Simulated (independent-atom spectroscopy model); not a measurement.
## X-ray reflectivity of Cu / Si

Simulated: specular X-ray reflectivity by Parratt recursion with Névot-Croce roughness and Henke factors; no beam divergence or background; θ is the grazing angle of incidence, not 2θ. Photon energy 6930.3 eV; layers from the top.

| layer | density (g/cm³) | thickness (nm) | roughness of its top (nm) |
| --- | --- | --- | --- |
| Cu | 8.88 | 5.61 | 0.56 |
| Si | 2.33 | substrate | 0.79 |

| θ (°) | log₁₀ R |
| --- | --- |
| 0.1 | -0.01 |
| 0.15 | -0.01 |
| 0.2 | -0.01 |
| 0.25 | -0.03 |
| 0.3 | -0.12 |
| 0.35 | -0.22 |
| 0.4 | -0.32 |
| 0.45 | -0.44 |
| 0.5 | -0.58 |
| 0.55 | -0.73 |
| 0.6 | -0.91 |
| 0.65 | -1.10 |
| 0.7 | -1.32 |
| 0.75 | -1.56 |
| 0.8 | -1.83 |
| 0.85 | -2.13 |
| 0.9 | -2.49 |
| 0.95 | -2.90 |
| 1 | -3.29 |
| 1.05 | -3.40 |
| 1.1 | -3.26 |
| 1.15 | -3.12 |
| 1.2 | -3.04 |
| 1.25 | -3.00 |
| 1.3 | -3.01 |
| 1.35 | -3.05 |
| 1.4 | -3.12 |
| 1.45 | -3.21 |
| 1.5 | -3.32 |
| 1.55 | -3.46 |
| 1.6 | -3.62 |
| 1.65 | -3.80 |
| 1.7 | -3.99 |
| 1.75 | -4.20 |
| 1.8 | -4.40 |
| 1.85 | -4.56 |
| 1.9 | -4.64 |
| 1.95 | -4.67 |
| 2 | -4.66 |
| 2.05 | -4.65 |
| 2.1 | -4.65 |
| 2.15 | -4.67 |
| 2.2 | -4.71 |
| 2.25 | -4.77 |
| 2.3 | -4.84 |
| 2.35 | -4.94 |
| 2.4 | -5.04 |
| 2.45 | -5.16 |
| 2.5 | -5.29 |
| 2.55 | -5.42 |
| 2.6 | -5.55 |
| 2.65 | -5.68 |
| 2.7 | -5.80 |
| 2.75 | -5.90 |
| 2.8 | -5.98 |
| 2.85 | -6.05 |
| 2.9 | -6.11 |
| 2.95 | -6.17 |
| 3 | -6.24 |
| 3.05 | -6.30 |

The reflectivity stays below one half from 0.4° on. Away from its ends the grid shows 1 minimum deeper than 0.02 in log₁₀ R, and log₁₀ R is -6.3 at 3.05°.
